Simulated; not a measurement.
Polymorphs of Zr, each relaxed with PBEsol in a plane-wave PAW code:

A: hcp (Mg type) (P6_3/mmc)
a = b = 3.1838 Å, c = 5.1186 Å, α = β = 90.00°, γ = 120.00°

```tsv
atom	site	symmetry	x	y	z
Zr	2d	-6m2	0.6667	0.3333	0.2500
```

B: P6/mmm
a = b = 4.9726 Å, c = 3.1116 Å, α = β = 90.00°, γ = 120.00°

```tsv
atom	site	symmetry	x	y	z
Zr	1b	6/mmm	0.0000	0.0000	0.5000
Zr	2c	-6m2	0.3333	0.6667	0.0000
```

Problem. Order them by energy per atom at 0 K (lowest first) at the level PBEsol.

Solution. B (+0 meV/atom), A (+10 meV/atom)

Not the usual ambient phase: B. All cells were relaxed under the symmetry of their starts (and spin orders); stability against distortions was not tested throughout. Rows with no word on spin ran without spin polarisation. Spin–orbit coupling is left out wherever it is not named.

Energies hold the estimated change up to a 700 eV cutoff; steps of a few meV lie near the error of the meshes.

Potentials: the earlier of the program's two PAW sets. The files were generated under PBE; for other functionals the program regenerates the frozen cores, and for LDA and PBEsol the local potential too.
